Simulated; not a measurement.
Method: DFT PBE, scalar-relativistic, plane waves, PAW. No spin polarisation.

A search for Ga₂SnSe₄ relaxed 30 candidates briefly (structure types from databases with the species swapped, cells proposed by chemical analogy and random cells on Wyckoff sites, of up to 14 atoms) and refined the best few, then tested the leader with random kicks and phonons.

The zero of energy is the elements' standard structures at the same level; no fitted shifts are applied. The references include grey tin.

Task: Which structure came out lowest?

Result: Space group I4 (No. 79), tetragonal, a = 7.754 Å, c = 6.375 Å. Around Ga lie 4 Se at 2.45–2.46 Å; around Sn lie 4 Se at 2.99 Å and 4 Se at 3.65 Å; Se has 2 Ga at 2.45–2.46 Å and 1 Sn at 2.99 Å. It came from a cell proposed by chemical analogy (I422), after a further fall when its atoms were moved at random. Its energy over the elements is −0.522 eV/atom, and it has a gap of 1.70 eV on the mesh. Its phonons show no imaginary mode at Γ, the only point computed. With its atoms moved at random it came back.

```yaml
crystal:
  lattice:
    - [-3.87721, 3.87721, 3.18774]
    - [3.87721, -3.87721, 3.18774]
    - [3.87721, 3.87721, -3.18774]
  atoms:
    - { symbol: Ga, position: [0.51222, 0.01222, 0.50000] }
    - { symbol: Ga, position: [0.01222, 0.51222, 0.50000] }
    - { symbol: Sn, position: [0.92589, 0.92589, 0.00000] }
    - { symbol: Se, position: [0.43994, 0.59926, 0.51345] }
    - { symbol: Se, position: [0.08581, 0.92649, 0.48655] }
    - { symbol: Se, position: [0.92649, 0.43994, 0.84067] }
    - { symbol: Se, position: [0.59926, 0.08581, 0.15933] }
```

It is the lowest that this search found, not a proven ground state; larger cells weren't tried, and a mixture of other phases may lie lower. Kohn–Sham gaps at this level usually fall short of measured ones. The reference form of Se is held partly by dispersion forces, which this level lacks. The runs of the search kept here took about 250 CPU minutes on Intel(R) Xeon(R) Platinum 8259CL CPU @ 2.50GHz (Skylake/Cascade Lake), a shared host. Some types were kept out of the candidates beforehand, so the set may lack a known form.
